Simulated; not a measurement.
Input file for the unnamed code:

Unnamed-code input:
```yaml
crystal:
  lattice:
    - [2.266756646, 0.0, 0.0]
    - [-1.133378323, 1.9630688396, 0.0]
    - [0.0, 0.0, 3.5556152626]
  atoms:
    - { symbol: Be, position: [0.3333333333, 0.6666666667, 0.75] }
    - { symbol: Be, position: [0.6666666667, 0.3333333333, 0.25] }
kpoints:
  mp_grid: { grid: [21, 21, 12] }
basis: { xc_grid: 2 }
hamiltonian:
  xc: pbe
  pseudopotentials: { paw: { folder: ./paw }, kind: paw }
scf:
  occupations: { method: gaussian, width: 0.1 }
relax:
  f_tol: 0.01
  max_steps: 60
  cell: { stress_tol: 0.03 }
output: { eigenvalues: true }
```

Output (shortened):

```
Relaxation: its limit of steps is 60 (relax.max_steps)
Pseudopotentials: kind: paw
Pseudopotential: Be, paw, valence charge 2
Functional definition: PBE
Crystal: 2 atoms, lattice volume = 15.822 Å³
Basis set: ecut = 420 eV, 311 PW (Γ), exchange–correlation on 32×32×48 points (8 copies of the dense FFT grid, shifted against one another)
Bands: 6, of which v1, the nominal top of the filled ones, is band 2 counted from 1 (1 counted from 0)
Symmetry: 24 space group operations
Space group: P63/mmc (ITA 194), of the structure as read, at distance tolerance 2.5e-5 Å
k-points: 336 of 5292
Initial density: superposition of atomic densities (chi_scale 0.1, normalization cell)
Initial wavefunctions: pseudopotential atomic-orbital guess
Eigensolver: davidson
Functional: x = pbe(κ = 0.804, μ = 0.2195149727645171), c = pbe(β = 0.06672455060314922)
SCF iter   1: F=—  HF=-185.569406 eV  |F-HF|=—  |Δ(HF+E_count)|=         —  Δρ=1.45e-2  dr2=2.46e-2  ethr=3.10e-3  ⟨swp⟩=4.6  Hψ=16629  notcnv=0
all-band conjugate gradients solve this SCF's bands
preconditioner: auto → none
SCF iter   2: F=—  HF=-185.534603 eV  |F-HF|=—  |Δ(HF+E_count)|=   3.48e-2  Δρ=8.85e-3  dr2=9.39e-3  ethr=6.14e-4  ⟨swp⟩=1.0  Hψ=4704  notcnv=0
SCF iter   3: F=—  HF=-185.524243 eV  |F-HF|=—  |Δ(HF+E_count)|=   1.04e-2  Δρ=5.38e-4  dr2=3.88e-5  ethr=2.35e-4  ⟨swp⟩=1.0  Hψ=2015  notcnv=0
SCF iter   4: F=—  HF=-185.524246 eV  |F-HF|=—  |Δ(HF+E_count)|=   2.92e-6  Δρ=2.53e-5  dr2=6.53e-8  ethr=2.50e-9  ⟨swp⟩=3.8  Hψ=10002  notcnv=0
SCF iter   5: F=-185.524246 eV  HF=-185.524246 eV  |F-HF|=1.63e-9  |Δ(HF+E_count)|=   7.83e-8  Δρ=4.58e-6  dr2=2.22e-9  ethr=1.63e-9  ⟨swp⟩=1.4  Hψ=5713  notcnv=0
SCF 1 converged in 5 iterations: F = -185.524246 eV  dr2 = 2.22e-9
relax step   1: F+E_penalty+E_count = -185.52424612 eV  Δ(F+E_penalty+E_count) = +0.000e0 eV  max|allowed force component| = 1.480e-16 eV/Å  Δτ_max = 0.0000 Å  P = -0.043 GPa  Ω = 15.822 Å³  (5 SCF iters, dr2 threshold 1.00e-7 eV, accepted)
density extrapolation: transplant  |δρ|_rms = 1.366e-2 e/Å³  SAD shift = 2.629e-4 e/Å³
Crystal: 2 atoms, lattice volume = 15.814 Å³
Initial density: handed on by an earlier stage of this run
Initial wavefunctions: those handed on with the density
iter 1 solved again at ethr=2.70e-7 eV; its pass at ethr=3.10e-3 eV (dr2=1.08e-5 eV) is discarded
SCF iter   1: F=—  HF=-185.524485 eV  |F-HF|=—  |Δ(HF+E_count)|=         —  Δρ=3.10e-4  dr2=1.07e-5  ethr=2.70e-7  ⟨swp⟩=2.6  Hψ=19127  notcnv=0
preconditioner: auto → none
SCF iter   2: F=—  HF=-185.524519 eV  |F-HF|=—  |Δ(HF+E_count)|=   3.38e-5  Δρ=1.45e-4  dr2=2.30e-6  ethr=2.68e-7  ⟨swp⟩=1.0  Hψ=2016  notcnv=0
SCF iter   3: F=-185.524519 eV  HF=-185.524519 eV  |F-HF|=8.06e-10  |Δ(HF+E_count)|=   2.24e-7  Δρ=5.23e-6  dr2=2.03e-9  ethr=5.00e-9  ⟨swp⟩=2.4  Hψ=5858  notcnv=0
SCF 2 converged in 3 iterations: F = -185.524519 eV  dr2 = 2.03e-9
relax step   2: F+E_penalty+E_count = -185.52451882 eV  Δ(F+E_penalty+E_count) = -2.727e-4 eV  max|allowed force component| = 3.701e-16 eV/Å  Δτ_max = 0.0000 Å  P = -0.035 GPa  Ω = 15.814 Å³  energy of the carried Pulay correction = +2.270e-6 eV  (3 SCF iters, dr2 threshold 2.00e-7 eV, accepted)
density extrapolation: transplant  |δρ|_rms = 1.352e-2 e/Å³  SAD shift = 6.844e-5 e/Å³
Crystal: 2 atoms, lattice volume = 15.810 Å³
iter 1 solved again at ethr=5.65e-9 eV; its pass at ethr=3.10e-3 eV (dr2=2.26e-7 eV) is discarded
SCF iter   1: F=—  HF=-185.524488 eV  |F-HF|=—  |Δ(HF+E_count)|=         —  Δρ=4.68e-5  dr2=2.26e-7  ethr=5.65e-9  ⟨swp⟩=2.3  Hψ=19063  notcnv=0
preconditioner: auto → none
SCF iter   2: F=—  HF=-185.524523 eV  |F-HF|=—  |Δ(HF+E_count)|=   3.51e-5  Δρ=1.92e-5  dr2=3.85e-8  ethr=5.65e-9  ⟨swp⟩=2.6  Hψ=2677  notcnv=0
SCF iter   3: F=-185.524523 eV  HF=-185.524523 eV  |F-HF|=9.95e-11  |Δ(HF+E_count)|=   3.12e-9  Δρ=2.46e-6  dr2=5.19e-10  ethr=5.57e-10  ⟨swp⟩=3.0  Hψ=4381  notcnv=0
SCF 3 converged in 3 iterations: F = -185.524523 eV  dr2 = 5.19e-10
relax step   3: F+E_penalty+E_count = -185.52452336 eV  Δ(F+E_penalty+E_count) = -4.546e-6 eV  max|allowed force component| = 1.480e-16 eV/Å  Δτ_max = 0.0000 Å  P = -0.011 GPa  Ω = 15.810 Å³  energy of the carried Pulay correction = +3.179e-6 eV  (3 SCF iters, dr2 threshold 2.23e-8 eV, accepted)
Crystal: 2 atoms, lattice volume = 15.810 Å³
Initial wavefunctions: pseudopotential atomic-orbital guess (no wavefunctions were taken with the density)
iter 1 solved again at ethr=1.23e-9 eV; its pass at ethr=3.10e-3 eV (dr2=4.93e-8 eV) is discarded
SCF iter   1: F=—  HF=-185.524485 eV  |F-HF|=—  |Δ(HF+E_count)|=         —  Δρ=8.02e-6  dr2=3.76e-9  ethr=1.23e-9  ⟨swp⟩=3.1  Hψ=23361  notcnv=0
preconditioner: auto → none
SCF iter   2: F=—  HF=-185.524520 eV  |F-HF|=—  |Δ(HF+E_count)|=   3.50e-5  Δρ=1.84e-6  dr2=8.50e-11  ethr=9.40e-11  ⟨swp⟩=2.0  Hψ=2716  notcnv=0
SCF iter   3: F=—  HF=-185.524520 eV  |F-HF|=—  |Δ(HF+E_count)|=  2.20e-10  Δρ=1.02e-6  dr2=2.48e-11  ethr=1.00e-12  ⟨swp⟩=4.1  Hψ=5458  notcnv=0
SCF iter   4: F=-185.524520 eV  HF=-185.524520 eV  |F-HF|=5.68e-14  |Δ(HF+E_count)|=  9.92e-11  Δρ=3.24e-8  dr2=9.48e-14  ethr=1.00e-12  ⟨swp⟩=2.2  Hψ=6429  notcnv=0
SCF 4 converged in 4 iterations: F = -185.524520 eV  dr2 = 9.48e-14
relax step   4: F+E_penalty+E_count = -185.52451966 eV  Δ(F+E_penalty+E_count) = +3.704e-6 eV  max|allowed force component| = 1.480e-16 eV/Å  Δτ_max = 0.0000 Å  P = -0.011 GPa  Ω = 15.810 Å³  stress off target by 1.42e-2 GPa  SCF on the basis re-selected at this cell (its energy is not comparable with the rows above)  (4 SCF iters)
basis re-selected at this cell: Δ(F+E_penalty+E_count) = +3.704e-6 eV, ΔP = +0.000 GPa vs the last step
the relaxation is at rest under the 24 symmetry operations that the run kept from its start: a minimum is not shown …
SCF converged after 4 iterations
Stability not checked (too_few_readings)
Free energy (F): -185.524520 eV
Harris-Foulkes:  -185.524520 eV  (|F-HF|=5.68e-14)
Internal energy: -185.522982 eV  (E = F + TS)
E sigma→0 (E₀):  -185.523751 eV
Entropy (-TS):   -0.001538 eV (-0.769 meV/atom)
Fermi energy:    8.161961 eV
--- Per-component energies (eV) ---
  E_band       = 12.263128
  E_kinetic    = 42.696587
  E_local      = 6.383520  (includes V_loc(G=0)·N_el)
  E_nonlocal   = 7.580251
  E_hartree    = 0.077439
  E_xc         = -40.864065
  E_vxc        = -41.432235  (∫ρ·V_xc dr)
  E_paw        = -117.903181  (= ΣΔE_a)
  E_vpaw       = -3.119873  (= ΣTr[D̂ρ^β])
  E_aug_tail   = -0.000001  (compensation charges beyond the density's cutoff)
  E_ewald      = -83.493533
  E_smearing   = -0.001538  (= −TS)
  E_closure    = 0.000000  (closes the sum)
  Σ components = -185.524520   (vs F -185.524520, Δ=0.00e0)
  [band-id]    e_kinetic+e_local+e_nonlocal+2·e_hartree+e_vxc+e_vpaw+e_augmentation_tail = 12.263128   (vs E_band 12.263128, Δ=-6.75e-8)
--- Forces (eV/Å), atoms counted from 1 ---
  atom   1  Be     0.00000000     0.00000000     0.00000000
  atom   2  Be     0.00000000     0.00000000     0.00000000
  max |Σ_I F_I| component: 3.70e-17 eV/Å
--- Stress (GPa, compression-positive) ---
       -0.009374       0.000000       0.000000
        0.000000      -0.009374       0.000000
        0.000000       0.000000      -0.014151
  P = ⅓ Tr σ = -0.0110 GPa (-0.110 kbar)
  The stress holds the Pulay correction. Without it, at fixed plane waves, as pw.x and ABINIT print it: P = -0.0474 GPa
  The stress includes an estimate of the error left by incomplete SCF convergence (largest component  0.0000 GPa; it does not cover the PAW one-centre terms).
--- Band table (eV; the first three rows and the last of 336) ---
  k-point 0: bands = ["-3.2277", "3.6690", "9.2130", "24.1365", "24.1365", "26.9840"]
  k-point 1: bands = ["-3.1676", "3.3085", "9.7138", "24.1914", "24.1914", "26.9648"]
  k-point 2: bands = ["-2.9872", "2.4818", "10.9595", "24.3531", "24.3531", "26.8973"]
  k-point 335: bands = ["6.9957", "6.9957", "8.4852", "8.4852", "14.4165", "14.4165"]
  band table: 6 of 6 bands, residual norms ≤ 1.0e-3 eV
--- Relaxed structure (3 steps of the walk, 3 accepted, 1 SCFs on fresh bases) ---
  F+E_penalty+E_count = -185.52451966 eV   max|allowed force component| = 1.480e-16 eV/Å   (the final SCF, on the basis selected at the relaxed cell)
to start a new deck from the relaxed geometry:
  cell:  # Å, volume = 15.8101 Å³
    - [2.262481833155616, 0.0, 0.0]
    - [-1.131240916577808, 1.9593667431135489, 0.0]
    - [0.0, 0.0, 3.566431339130175]
  atoms:
    - { symbol: Be, position: [0.3333333333333333, 0.6666666666666666, 0.75] }
    - { symbol: Be, position: [0.6666666666666666, 0.3333333333333333, 0.25] }
```

Cost: roughly 5 core-seconds on shared cores.

Space group P6_3/mmc (hcp (Mg type)). Symmetry was held in the PBE relaxation.

Potentials: the earlier of the program's two PAW sets.

The unnamed code is a plane-wave DFT program.
